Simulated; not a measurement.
# GaSnAs: balancing the decomposition

The calculation used DFT PBE, scalar-relativistic, plane waves, PAW. Settings: cutoff 420 eV, Γ-centred meshes spaced at most about 0.3 Å⁻¹, and about 0.25 Å⁻¹ or finer for metals (2π included), Gaussian smearing. No spin polarisation.

Energies over the elements count from the elements' standard structures at the same level, with no fitted energy shifts. The references include grey tin.

Temperature and zero-point effects are left out. The reference form of As is held partly by dispersion forces, which this level lacks.

A trial structure of GaSnAs (reached from: CeCuSi type (P-6m2); relaxed: space group P-6m2 (No. 187), a = 4.530 Å, c = 4.000 Å) has a formation energy of 0.134 eV/atom. At its composition the lowest mixture among the elements and 5 reference phases computed alike (others may be missing) consists of these:

| phase | source | ΔE_f (eV/atom) |
| --- | --- | --- |
| Sn (solid) | element | 0.000 |
| GaAs (F-43m) | COD | -0.352 |

Question: Write the balanced decomposition and find its energy per atom, per formula unit and per mole of formula units.

Answer: Balancing Ga, Sn and As gives GaSnAs → Sn + GaAs. The left side holds 3 atoms, and the products take 1/3 (Sn) and 2/3 (GaAs) of them. The mixture therefore lies at 1/3 × (0.000) + 2/3 × (-0.352) = -0.235 eV/atom. The reaction energy is -0.235 − (0.134) = -0.369 eV/atom. Times 3 atoms that is -1.107 eV per GaSnAs, and times 96.485 it is -107 kJ per mole of GaSnAs. Decomposition is downhill, so the trial structure is unstable against this mixture.
